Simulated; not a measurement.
## How far is this Te₂Mo from the hull?

All numbers below come from DFT PBE, scalar-relativistic, plane waves, PAW. Settings: cutoff 420 eV, Γ-centred meshes spaced at most about 0.3 Å⁻¹, and about 0.25 Å⁻¹ or finer for metals (2π included), Gaussian smearing. No spin polarisation.

Formation energies are uncorrected and refer to the elements' standard structures at the same level.

Temperature and zero-point effects are left out. No dispersion correction is applied, so the spacing and binding between layers, chains or molecules are poorly described (P6_3/mmc), and this can change margins and order among such cells. These runs have no spin–orbit coupling, which can matter for Te. The reference form of Te is held partly by dispersion forces, which this level lacks.

The competitors are the elements and 2 reference phases of this chemical system (from databases or known types: Te2Mo, Te4Mo3), relaxed at the same level; other known phases may be missing.

The candidate was reached from: random cell.

Space group R-3m:H (No. 166). a = 9.083 Å, b = 9.083 Å, c = 8.008 Å, α = 90.00°, β = 90.00°, γ = 120.00°
| atom | site | symmetry | x | y | z |
| --- | --- | --- | --- | --- | --- |
| Te | 9d | .2/m | 0.8333 | 0.6667 | 0.1667 |
| Te | 3b | -3m | 0.0000 | 0.0000 | 0.5000 |
| Mo | 6c | 3m | 0.0000 | 0.0000 | 0.8565 |

Question: Is it stable, and against what?

Answer: Not the lowest form: another structure of the same formula lies lower. Its formation energy is 0.533 eV/atom. The lowest competing phase at this composition is this:

| phase | space group | source | share of atoms | ΔE_f (eV/atom) |
| --- | --- | --- | --- | --- |
| Te2Mo | P6_3/mmc (No. 194) | Materials Project | 1.0000 | -0.267 |

The candidate lies 0.80 eV/atom above this phase. The candidate matches no cell in the subsets of the Crystallography Open Database and the Materials Project at hand. A phase this far over the hull is unlikely to be made.
